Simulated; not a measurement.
Data:

Relaxed ZrRuAs (space group P-62m):

```yaml
crystal:
  lattice:
    - [6.50916, 0.00000, 0.00000]
    - [-3.25458, 5.63710, 0.00000]
    - [0.00000, 0.00000, 3.86488]
  atoms:
    - { symbol: Zr, position: [0.41759, 0.41759, 0.50000] }
    - { symbol: Zr, position: [0.00000, 0.58241, 0.50000] }
    - { symbol: Zr, position: [0.58241, 0.00000, 0.50000] }
    - { symbol: As, position: [0.00000, 0.00000, 0.50000] }
    - { symbol: As, position: [0.66667, 0.33333, 0.00000] }
    - { symbol: As, position: [0.33333, 0.66667, 0.00000] }
    - { symbol: Ru, position: [0.00000, 0.24334, 0.00000] }
    - { symbol: Ru, position: [0.24334, 0.00000, 0.00000] }
    - { symbol: Ru, position: [0.75666, 0.75666, 0.00000] }
```

The atoms are displaced by Q × the pattern below (from a DFPT mode at Γ, largest move 1; Q in Å), at fixed cell. It is one choice among 2 degenerate patterns.

| atom | x | y | z |
|---|---|---|---|
| Zr1 | -0.246 | -0.413 | 0.000 |
| Zr2 | 0.246 | -0.413 | 0.000 |
| Zr3 | 0.000 | 0.013 | 0.000 |
| As4 | 0.000 | 1.000 | 0.000 |
| As5 | 0.466 | 0.408 | 0.000 |
| As6 | -0.466 | 0.408 | 0.000 |
| Ru7 | 0.114 | -0.270 | 0.000 |
| Ru8 | 0.000 | -0.072 | 0.000 |
| Ru9 | -0.114 | -0.270 | 0.000 |

Calculation: LDA (plane waves to 420 eV, PAW, scalar-relativistic). k mesh 8×8×12 (Γ-centred), Fermi-Dirac smearing 0.05 eV. Energies are smeared free energies. With partly filled bands, energies and forces of such displacements shift with the k mesh and the smearing. This structure of ZrRuAs comes from the Materials Project and wasn't matched to a measured cell, so whether it has been observed is unchecked. ZrRuAs is run without spin polarisation. ZrRuAs was relaxed with its symmetry unable to fall. ΔE is measured from the undisplaced structure.

The scan covers Q from -0.100 to 0.100 Å in 13 points.

**Question.** Which space group does the distorted structure have?

**Answer.** Pm (No. 6), lowered from P-62m.

**Question.** Is the energy the same for equal positive and negative displacements?

**Answer.** Even: the same for both signs.

**Question.** What is the energy change at Q = 0.100 Å?

**Answer.** 221 meV/cell.

**Question.** What harmonic wavenumber does the curvature at Q = 0 give?

**Answer.** 249 cm⁻¹.

(A displaced cell: forces are minus the slopes of the energy, force constants its curvatures, and phonons follow from these.)
